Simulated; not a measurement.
Ge4H:
```
Ge4H
1.0
    4.06932     0.00000     0.00000
   -2.03466     3.52413     0.00000
    0.00000     0.00000    54.00000
Ge H
8 2
Direct
  0.33333   0.66667   0.40104
  0.66667   0.33333   0.41564
  0.66667   0.33333   0.46158
  0.00000   0.00000   0.47696
  0.00000   0.00000   0.52304
  0.33333   0.66667   0.53842
  0.33333   0.66667   0.58436
  0.66667   0.33333   0.59896
  0.33333   0.66667   0.37216
  0.66667   0.33333   0.62784
```
Free-standing layer in the xy plane with vacuum along z and no interaction between images.

Relaxed with PBE. Special points in fractions of this cell's reciprocal vectors: Γ (0.000, 0.000, 0.000); M (0.500, 0.000, 0.000); K (0.333, 0.333, 0.000).

Question: List the band energies nearest the valence-band maximum at these points for plane-wave PAW PBE.

Answer: In eV from the valence-band maximum; about four levels below and three above (degenerate sets whole), none deeper than 8.9 eV; points with the same levels are listed once.

```csv
k,below,above
Γ,-0.41 -0.41 0.00 0.00,0.26 0.35 0.54
M,-2.31 -1.82 -1.76 -1.35,0.83 1.07 1.37
K,-3.34 -3.34 -2.27 -2.27 -2.25,2.11 2.23 2.23
```

Space group P-3m1 (diamond (111) sheet of 4 bilayers). The layer was typed in or built on a layer type; whether it exists free-standing was not checked. Symmetry was held in the PBE relaxation; whether a distortion lowers the energy is not shown. Scalar-relativistic: spin–orbit coupling is off unless named, which matters more the heavier the elements.

Potentials: the later of the program's two PAW sets.
